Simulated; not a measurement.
NbP in space group I4_1md (No. 109; Nb on 4a, P on 4a) at seven volumes, DFT-LDA with PAW potentials, shape and atoms relaxed at each. One row is withheld.

```json
[
 {"V (Å³/atom)": "13.940", "P (GPa)": "?"},
 {"V (Å³/atom)": "14.400", "P (GPa)": "14.61"},
 {"V (Å³/atom)": "14.859", "P (GPa)": "6.75"},
 {"V (Å³/atom)": "15.319", "P (GPa)": "0.00"},
 {"V (Å³/atom)": "15.779", "P (GPa)": "-5.79"},
 {"V (Å³/atom)": "16.238", "P (GPa)": "-10.74"},
 {"V (Å³/atom)": "16.698", "P (GPa)": "-14.97"}
]
```

**Question.** Fit the shown pressures and predict the withheld one.

**Answer.** P = (3/2)B₀(x^(7/2) − x^(5/2))[1 + (3/4)(B′ − 4)(x − 1)] with x = (V₀/V)^(2/3). Least squares on the six rows gives V₀ = 15.319 Å³/atom, B₀ = 208 GPa, B′ = 4.16. At V = 13.940, x = 1.0649 and P = 23.88 GPa. The run itself gave 23.77 GPa.

The LDA relaxation kept the symmetry of its start; of distortions, only those at the zone centre were tested. The run is not spin-polarised.

Potentials: the earlier of the program's two PAW sets. The files were generated under PBE; for other functionals the program regenerates the frozen cores, and for LDA and PBEsol the local potential too.
